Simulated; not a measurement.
With the unnamed program at the r²SCAN level (PAW), MoPt in the rock salt structure (Fm-3m) relaxes to a = 5.216 Å. Pt has 6 nearest neighbours from 2.61 Å (octahedral); Mo has 6 nearest neighbours from 2.61 Å (octahedral). Its formation energy from the elements is 0.73 eV/atom, with no fitted shifts.

Electronic character: metallic (no gap). Gap from r²SCAN with spin–orbit coupling: none (metallic).

An equation-of-state fit gives a bulk modulus of 213 GPa. The relaxed-ion elastic constants in GPa are C11 = 256, C12 = 191, C44 = 9.9. The elastic constants imply a Debye temperature near 143 K. Bader charges are Pt -1.14, Mo +1.14 e.

The start of the workflow was typed in or built on a structure type; neither database checked (COD, Materials Project) lists it. Its standing as an ambient phase is unchecked. The r²SCAN relaxation kept the symmetry of its start; its stability against distortions is not shown here. The run is not spin-polarised. The volume moved by 16 % from the start of the relaxation. Its formation energy is positive at this level, so the cell may be metastable or incomplete. As this level gives no gap, shear constants depend on the k-mesh and smearing (Fermi–Dirac, 0.1 eV here). The references are the lowest solids computed at this level, not always the standard phases. Scalar-relativistic: spin–orbit coupling is off unless named, which matters more the heavier the elements.

Potentials: the earlier of the program's two PAW sets. The files were generated under PBE; for other functionals the program regenerates the frozen cores, and for LDA and PBEsol the local potential too.
